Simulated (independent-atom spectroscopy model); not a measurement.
Model calculation of the specular X-ray reflectivity by Parratt recursion with Névot-Croce roughness and Henke factors; no beam divergence or background; θ is the grazing angle of incidence, not 2θ. Photon energy 8047.8 eV (λ = 1.5406 Å).

Question: A film of TiN lies on SiO₂ (density 2.2 g/cm³, roughness 0.21 nm). What thickness, density and surface roughness give this curve?

| θ (°) | log₁₀ R |
| --- | --- |
| 0.07 | -0.01 |
| 0.09 | -0.02 |
| 0.11 | -0.02 |
| 0.13 | -0.03 |
| 0.15 | -0.03 |
| 0.17 | -0.04 |
| 0.19 | -0.04 |
| 0.21 | -0.05 |
| 0.23 | -0.06 |
| 0.25 | -0.07 |
| 0.27 | -0.09 |
| 0.29 | -0.13 |
| 0.31 | -0.24 |
| 0.33 | -0.67 |
| 0.35 | -0.69 |
| 0.37 | -1.12 |
| 0.39 | -1.28 |
| 0.41 | -1.11 |
| 0.43 | -1.42 |
| 0.45 | -1.93 |
| 0.47 | -1.58 |
| 0.49 | -1.51 |
| 0.51 | -1.83 |
| 0.53 | -2.36 |
| 0.55 | -2.01 |
| 0.57 | -1.83 |
| 0.59 | -2.00 |
| 0.61 | -2.53 |
| 0.63 | -2.56 |
| 0.65 | -2.18 |
| 0.67 | -2.15 |
| 0.69 | -2.44 |
| 0.71 | -3.00 |
| 0.73 | -2.71 |
| 0.75 | -2.41 |
| 0.77 | -2.44 |
| 0.79 | -2.79 |
| 0.81 | -3.31 |
| 0.83 | -2.90 |
| 0.85 | -2.63 |

Answer: The curve was made with thickness 41.4 nm, density 4.95 g/cm³ and roughness 0.26 nm. In a fit the fringe spacing fixes the thickness, the fringe contrast, and the critical angle where the film's is the higher one, the density, and the decay at high angle the roughness. Three successive clear minima on this grid, from 0.63° to 0.81°, give λ/(2Δsin θ) ≈ 49 nm without a refraction correction.
